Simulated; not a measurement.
LaOF:
Space group R-3m, hexagonal axes (No. 166); a = b = 4.0133 Å, c = 20.0685 Å, α = β = 90.00°, γ = 120.00°

```
atom  site  symmetry       x       y       z
----  ----  --------  ------  ------  ------
La      6c        3m  0.0000  0.0000  0.2582
O       6c        3m  0.0000  0.0000  0.3769
F       6c        3m  0.0000  0.0000  0.1290
```
(The calculation used a cell of 6 atoms; values per cell refer to that cell.)

This is the PBEsol-relaxed structure.

All from DFT-PBEsol with PAW potentials, unless another level is named. Give the Born charges (a third of the trace).

La +3.97, O -2.44, F -1.53 e.

And the electronic dielectric constant ε∞ (DFPT)?

3.78 (xx = yy), 3.47 (zz).

The workflow started from a Materials Project entry (that database holds measured and hypothetical structures alike); the Crystallography Open Database files this formula in space group No. 166, but the cells were not matched. Its standing as an ambient phase is unchecked. The PBEsol relaxation kept the symmetry of its start; whether a distortion lowers the energy is not shown. Spin–orbit coupling is left out wherever it is not named.

Potentials: the later of the program's two PAW sets.
